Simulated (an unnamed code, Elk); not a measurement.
# Core-level binding energy of Ag in ZnAg

```xyz
8
Lattice="-3.1560 3.1560 3.1560 3.1560 -3.1560 3.1560 3.1560 3.1560 -3.1560" Properties=species:S:1:pos:R:3 pbc="T T T"
Zn   -1.5780    1.5780    1.5780
Zn    1.5780   -1.5780    1.5780
Zn    1.5780    1.5780   -1.5780
Zn    1.5780    1.5780    1.5780
Ag    0.0000    0.0000    0.0000
Ag    0.0000    0.0000    3.1560
Ag    0.0000    3.1560    0.0000
Ag    3.1560    0.0000    0.0000
```

The cell is entry 9008800 of the Crystallography Open Database, unrelaxed.

All numbers are PBE results (scalar-relativistic) from Elk 11.2.3 (with local patches), with a Γ-centred 6×6×6 k mesh, Fermi–Dirac smearing of 0.082 eV, R·Kmax = 7, lmax = 8, sphere radii Zn 2.35, Ag 2.55 bohr, no spin polarisation. Methods: all-electron APW+lo with Dirac cores.

Elk's basis wasn't converged run by run.

Part or all of an electron is taken from a core state of atom 5 (Ag) and put into the lowest empty bands, so the cell stays neutral. The hole repeats at 5.5 Å and is shared by both spins, which makes its energy higher than that of a spin-polarised hole, most of all for deep s shells.

```tsv
hole	ground-state level below the Fermi level (eV)	ΔE per electron (eV)	level below the new Fermi level (eV)	valence charge drawn into the sphere (e)
0.50 in 3p3/2	545.30	550.99	556.94	0.394
1.00 in 3p3/2	545.30	556.94	?	0.747
1.00 in 3p1/2	576.25	588.43	601.21	0.747
```

(1) What belongs in the row "1.00 in 3p3/2", column "level below the new Fermi level (eV)"?

(2) Which two entries should agree by Slater's transition-state argument, and do they?

(3) What spin–orbit splitting do the two whole holes give?

(4) What does the unnamed code give on PAW files with a hole dataset, in the same cell and mesh (cutoff 420 eV, files made under PBE, valence without spin)?

(5) Replace the atom by Cd (the equivalent core). How alike is the screening?

Answers

(1) 569.15.

(2) The level at half a hole and the energy of the whole hole: 556.94 against 556.94 eV, a difference of 0.00 eV. The whole hole costs 11.6 eV more than the depth of the ground-state level.

(3) 31.49 eV, against 30.95 eV between the ground-state levels.

(4) 3d 368.47 eV, 2p 3398.23 eV, 3p 566.68 eV. For p, d and f shells these are weighted means of the spin–orbit lines, which lie above the line of higher j. The two programs treat the hole's spin and the core's relativity in different ways, so their absolute values needn't agree.

(5) The sphere gains 0.782 e over the ground state, against 0.747 e of valence charge with the whole hole.

Wall time of the runs with 8 atoms in the input: unnamed code (2 runs), 14 to 20 s each. They ran on 2 threads of Arm Neoverse V1. The hosts were shared, and the unnamed code was a development build.
